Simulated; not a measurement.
TiPbO3 (tetragonal-perovskite type, space group P4mm)

```yaml
crystal:
  lattice:
    - [3.83842, 0.00000, 0.00000]
    - [0.00000, 3.83842, 0.00000]
    - [0.00000, 0.00000, 4.78436]
  atoms:
    - { symbol: Ti, position: [0.50000, 0.50000, 0.48117] }
    - { symbol: Pb, position: [0.00000, 0.00000, 0.04019] }
    - { symbol: O, position: [0.50000, 0.50000, 0.84483] }
    - { symbol: O, position: [0.50000, 0.00000, 0.36990] }
    - { symbol: O, position: [0.00000, 0.50000, 0.36990] }
```

The volume is varied about the relaxed value V₀ at fixed cell shape. The atoms relax within the cell's symmetry.

Computed with PBE (plane waves to 420 eV, PAW, scalar-relativistic). k mesh 9×9×7 (Γ-centred), Fermi-Dirac smearing 0.05 eV. Compression counts positive. Some relaxations began with atoms very close together and may have settled on another branch. Spin-orbit coupling is left out, though Pb is heavy. The PAW data are the program's earlier set. TiPbO3 is run without spin polarisation. TiPbO3 was relaxed with its symmetry unable to fall.

At one point of the scan the stress tensor (GPa) is:

```
   -7.1      0.0      0.0
    0.0     -7.1      0.0
    0.0      0.0     -2.8
```

Which point is it?
(A) V/V₀ = 1.100
(B) V/V₀ = 1.020
(C) V/V₀ = 1.040
(D) V/V₀ = 1.060

A, V/V₀ = 1.100

(A scan under strain: stresses follow from slopes of the energy per volume, elastic moduli from its curvatures.)
